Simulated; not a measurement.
Rb₃YF₆ in space group Fm-3m (No. 225; Rb on 8c, Rb on 4b, Y on 4a, F on 24e) under volume change, r²SCAN in a plane-wave PAW code, atoms relaxed at each volume in a fixed cubic cell.

| V (Å³/atom) | E − E(relaxed) (meV/atom) | P (GPa) | gap on the k-mesh (eV) |
|---|---|---|---|
| 19.912 | (withheld) | (withheld) | (withheld) |
| 20.568 | 9.1 | 2.39 | 6.76 |
| 21.225 | 2.1 | 1.08 | 6.71 |
| 21.881 | 0.0 | 0.00 | 6.65 |
| 22.538 | 1.9 | -0.87 | 6.59 |
| 23.194 | 7.0 | -1.60 | 6.48 |
| 23.851 | (withheld) | (withheld) | (withheld) |

### Question
Complete the blanks.

### Answer

- 19.912, E − E(relaxed) (meV/atom): 22.0
- 19.912, P (GPa): 3.97
- 19.912, gap on the k-mesh (eV): 6.81
- 23.851, E − E(relaxed) (meV/atom): 14.7
- 23.851, P (GPa): -2.18
- 23.851, gap on the k-mesh (eV): 6.37

### Question
What does a third-order Birch–Murnaghan fit give for V₀, B₀ and B′?

### Answer
V₀ = 21.88 Å³/atom, B₀ = 32.3 GPa, B′ = 5.6.

### Question
What is the mean slope of the gap against ln V over the whole volume range, and what pressure coefficient does it give with B₀?

### Answer
dE_g/d ln V ≈ -2.4 eV, so dE_g/dP = −(dE_g/d ln V)/B₀ ≈ 74 meV/GPa (for the gap sampled on this mesh). This is an average over the range: the gap changes more slowly near equilibrium than in the most expanded cells.

The first step of the workflow began from a Materials Project structure, measured or hypothetical; the Crystallography Open Database copy checked does not list it. COD files the formula under space group No. 139, so this cell is another polymorph or a model. Its standing as an ambient phase is unchecked. The r²SCAN relaxation kept the symmetry of its start; whether a distortion lowers the energy is not shown. No spin polarisation was allowed. Spin–orbit coupling is left out wherever it is not named.

Potentials: the later of the program's two PAW sets.
